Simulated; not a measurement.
**Li3Sb (Fm-3m) under several functionals**

Plane-wave DFT with scalar-relativistic PAW potentials. The same structure was relaxed (cell and atoms, symmetry kept) in separate runs at each level. No spin polarisation.

Problem. How do the levels LDA, PBE, PBEsol compare?

Solution.
| level | cutoff (eV) | k mesh | V (Å³/atom) | a (Å) | gap (eV) | B0 (GPa) |
| --- | --- | --- | --- | --- | --- | --- |
| LDA | 420 | 8×8×8 | 16.237 | 6.381 | 0.77 | 37 |
| PBEsol | 420 | 8×8×8 | 17.071 | 6.488 | 0.72 | – |
| PBE | 420 | 8×8×8 | 17.543 | 6.548 | 0.71 | 32 |

The usual order of volumes, LDA < PBEsol < PBE, holds here (16.237, 17.071, 17.543 Å³/atom). As a rule LDA overbinds; PBEsol, built on the gradient expansion of slowly varying densities, lies between LDA and PBE; PBE's stronger gradient term for exchange weakens bonds. B0 goes from 37.0 to 32.4 GPa as the volume grows by 8.0 %; on one curve with B' = 3.9 the volume alone, B ∝ V^(−B'), would give 27.5 GPa, and the rest of the difference is the functional's own stiffness. Each gap belongs to its own cell, so it mixes the functional's effect with that of the volume; gaps are the least found on the k mesh or on a band path.

Spin-orbit coupling is left out, which matters for the bands of heavy elements.

Timing: 17 of the runs behind this (inputs of 4 atoms) needed 1.6 to 11 s of wall time each (median 2.1 s), on 1 to 4 threads of Arm Neoverse V1 or Intel Xeon 6975P-C (Granite Rapids). Of these: LDA single point (7 runs), 1.6 to 2.1 s each on one thread; LDA cell relaxation, 11 s on one thread. This isn't a like-for-like benchmark. The hosts were shared with other jobs. The program was a development build.
